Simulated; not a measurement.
A run. Input:

Input:
```yaml
crystal:
  lattice:
    - [-1.8624419275, 1.8624419275, 4.5112452916]
    - [1.8624419275, -1.8624419275, 4.5112452916]
    - [1.8624419275, 1.8624419275, -4.5112452916]
  atoms:
    - { symbol: Y, position: [0.0, 0.0, 0.0] }
    - { symbol: Au, position: [0.665302817, 0.665302817, 0.0] }
    - { symbol: Au, position: [0.334697183, 0.334697183, 0.0] }
kpoints:
  mp_grid: { grid: [15, 15, 15] }
  band_path:
    path:
      - [[0.0, 0.0, 0.0], [0.0, 0.0, 0.5], [0.25, 0.25, 0.25], [0.0, 0.5, 0.0], [0.0, 0.0, 0.0], [0.5, 0.5, -0.5], [0.2926101051, 0.7073898949, -0.2926101051]]  # Γ-X-P-N-Γ-M-S
      - [[-0.2926101051, 0.2926101051, 0.2926101051], [0.0, 0.0, 0.0]]  # S_0-Γ
      - [[0.0, 0.0, 0.5], [-0.0852202101, 0.0852202101, 0.5]]  # X-R
      - [[0.5, 0.5, -0.0852202101], [0.5, 0.5, -0.5]]  # G-M
    npoints: 12
hamiltonian:
  xc: r2scan
  pseudopotentials: { kind: paw }
scf:
  n_extra_bands: 8
  convergence: { dr2_threshold: 0.0000000001 }
  occupations: { method: gaussian, width: 0.1 }
checkpoint: { write: metal.run }
output:
  forces: true
  stress: true
  eigenvalues: true
  cutoff_correction: 700 eV
  dos:
    e_range: [-15.0, 12.0]
    de: 0.05
    nscf_kmesh: { grid: [23, 23, 23] }
    projected: { site_lists: { cell: [Au, Y] } }
```

Output (shortened):

```
Pseudopotential: Y, paw, valence charge 11
Pseudopotential: Au, paw, valence charge 19
Functional definition: r2SCAN
Crystal: 3 atoms, lattice volume = 62.592 Å³
Basis set: ecut = 500 eV, 1621 PW (Γ), exchange–correlation on 160×160×160 points (64 copies of the dense FFT grid, shifted against one another)
Bands: 33, of which v1, the nominal top of the filled ones, is band 25 counted from 1 (24 counted from 0)
Symmetry: 16 space group operations
Space group: I4/mmm (ITA 139), of the structure as read, at distance tolerance 4.0e-5 Å
k-points: 288 of 3375
SCF iter   1: F=—  HF=-30189.496011 eV  |F-HF|=—  |Δ(HF+E_count)|=         —  Δρ=1.22e-2  dr2=1.55e-1  dr2_τ=3.54e-2  ethr=1.77e-3  ⟨swp⟩=5.9  Hψ=36466  notcnv=0  defer=21
preconditioner: auto → Kerker (q_TF=auto, 2.619 Å⁻¹)
SCF iter   2: F=—  HF=-30189.523059 eV  |F-HF|=—  |Δ(HF+E_count)|=   2.70e-2  Δρ=5.12e-3  dr2=3.27e-2  dr2_τ=2.68e-3  ethr=3.16e-4  ⟨swp⟩=2.5  Hψ=16180  notcnv=0  defer=744
SCF iter   3: F=—  HF=-30189.519237 eV  |F-HF|=—  |Δ(HF+E_count)|=   3.82e-3  Δρ=1.97e-3  dr2=3.35e-3  dr2_τ=2.44e-4  ethr=6.68e-5  ⟨swp⟩=2.6  Hψ=12548  notcnv=0  defer=744
SCF iter   4: F=—  HF=-30189.519332 eV  |F-HF|=—  |Δ(HF+E_count)|=   9.50e-5  Δρ=5.09e-4  dr2=2.36e-4  dr2_τ=6.03e-6  ethr=6.84e-6  ⟨swp⟩=2.3  Hψ=13844  notcnv=0  defer=744
SCF iter   5: F=—  HF=-30189.519362 eV  |F-HF|=—  |Δ(HF+E_count)|=   2.93e-5  Δρ=1.54e-4  dr2=1.46e-5  dr2_τ=1.42e-6  ethr=4.82e-7  ⟨swp⟩=2.0  Hψ=13067  notcnv=0  defer=744
SCF iter   6: F=—  HF=-30189.519365 eV  |F-HF|=—  |Δ(HF+E_count)|=   3.37e-6  Δρ=3.90e-5  dr2=1.36e-6  dr2_τ=7.78e-8  ethr=2.97e-8  ⟨swp⟩=2.0  Hψ=12370  notcnv=0  defer=744
SCF iter   7: F=—  HF=-30189.519365 eV  |F-HF|=—  |Δ(HF+E_count)|=   1.21e-7  Δρ=1.03e-5  dr2=1.64e-7  dr2_τ=5.05e-9  ethr=2.78e-9  ⟨swp⟩=2.0  Hψ=12443  notcnv=0  defer=744
SCF iter   8: F=—  HF=-30189.519365 eV  |F-HF|=—  |Δ(HF+E_count)|=   3.72e-8  Δρ=2.84e-6  dr2=1.11e-8  dr2_τ=3.25e-10  ethr=3.35e-10  ⟨swp⟩=2.0  Hψ=12335  notcnv=0  defer=744
SCF iter  10: F=-30189.519365 eV  HF=-30189.519365 eV  |F-HF|=0.00e0  |Δ(HF+E_count)|=  2.00e-10  Δρ=1.33e-7  dr2=1.09e-11  dr2_τ=4.67e-13  ethr=1.00e-12  ⟨swp⟩=9.3  Hψ=37632  notcnv=0
SCF 1 converged in 10 iterations: F = -30189.519365 eV  dr2 = 1.09e-11
NSCF: frozen V_eff on 112 k-points
NSCF: frozen V_eff on 936 k-points
SCF converged after 10 iterations
Free energy (F): -30189.519365 eV
Harris-Foulkes:  -30189.519365 eV  (|F-HF|=0.00e0)
Internal energy: -30189.514296 eV  (E = F + TS)
E sigma→0 (E₀):  -30189.516830 eV
Entropy (-TS):   -0.005069 eV (-1.690 meV/atom)
Estimated correction to a cutoff of 700 eV: -0.004549 eV
Fermi energy:    16.387999 eV
--- Per-component energies (eV) ---
  E_band       = -683.265160
  E_kinetic    = 1516.830242
  E_local      = -4770.507582  (includes V_loc(G=0)·N_el)
  E_nonlocal   = 195.424033
  E_hartree    = 1979.228068
  E_xc         = -607.116811
  E_vxc        = -840.948755  (∫ρ·V_xc dr)
  E_paw        = -22301.574246  (= ΣΔE_a)
  E_vpaw       = -797.652833  (= ΣTr[D̂ρ^β])
  E_aug_tail   = 0.001530  (compensation charges beyond the density's cutoff)
  E_vtau       = 55.132061  (kinetic-family band-sum trace: ∫τ·v_τ [+ j·A + Jᵃ·Aᵃ] dr)
  E_ewald      = -6201.292929
  E_core_change = -0.506601  (= ΣΔE_core)
  E_smearing   = -0.005069  (= −TS)
  E_closure    =  0.000000  (closes the sum)
  Σ components = -30189.519365   (vs F -30189.519365, Δ=0.00e0)
  [band-id]    e_kinetic+e_local+e_nonlocal+2·e_hartree+e_vxc+e_vpaw+e_augmentation_tail+e_vtau = -683.265167   (vs E_band -683.265160, Δ=-7.29e-6)
--- Forces (eV/Å), atoms counted from 1 ---
  atom   1  Y      0.00000000     0.00000000     0.00000000
  atom   2  Au     0.00000000     0.00000000     0.00000626
  atom   3  Au     0.00000000     0.00000000    -0.00000626
  max |Σ_I F_I| component: 6.94e-18 eV/Å
--- Stress (GPa, compression-positive) ---
       -0.003170       0.000000       0.000000
        0.000000      -0.003170       0.000000
        0.000000       0.000000      -0.006597
  P = ⅓ Tr σ = -0.0043 GPa (-0.043 kbar)
--- Band table (eV; the first three rows and the last of 288) ---
  k-point 0: bands = ["-91.7966", "-91.7916", "-42.6799", "-42.6268", "-42.6268", "-42.6133", "-42.5890", "-42.5890", "-27.9435", "-7.3158", "-7.2212", "-7.2212", "7.9070", "10.5292", "10.9887", "11.1851", "11.1958", "11.5197", "11.6917", "11.6917", …
  k-point 1: bands = ["-91.7965", "-91.7916", "-42.6797", "-42.6277", "-42.6272", "-42.6111", "-42.5908", "-42.5890", "-27.9422", "-7.3132", "-7.2318", "-7.2300", "8.0376", "10.5626", "10.9736", "11.1622", "11.1743", "11.4282", "11.6714", "11.6928", …
  k-point 2: bands = ["-91.7963", "-91.7918", "-42.6793", "-42.6290", "-42.6283", "-42.6059", "-42.5959", "-42.5888", "-27.9385", "-7.3065", "-7.2604", "-7.2546", "8.4017", "10.6603", "10.8291", "11.1117", "11.1952", "11.3242", "11.6271", "11.6382", …
  k-point 287: bands = ["-91.7952", "-91.7929", "-42.6574", "-42.6373", "-42.6301", "-42.6296", "-42.5856", "-42.5854", "-27.9407", "-7.3409", "-7.2285", "-7.2173", "9.6702", "9.9566", "10.1339", "10.7348", "11.0691", "11.1786", "11.3680", "12.0411", …
```

Cost: very roughly 5 core-minutes on shared cores.

The workflow started from a Materials Project entry (that database holds measured and hypothetical structures alike); the Crystallography Open Database copy checked does not list it. Whether this I4/mmm structure is the stable phase at ambient conditions was not checked. The cell was relaxed with r²SCAN under the symmetry of its start; whether a distortion lowers the energy is not shown. The run is not spin-polarised. Scalar-relativistic: spin–orbit coupling is off unless named, which matters more the heavier the elements.

Potentials: the later of the program's two PAW sets.

The program is a plane-wave DFT code.
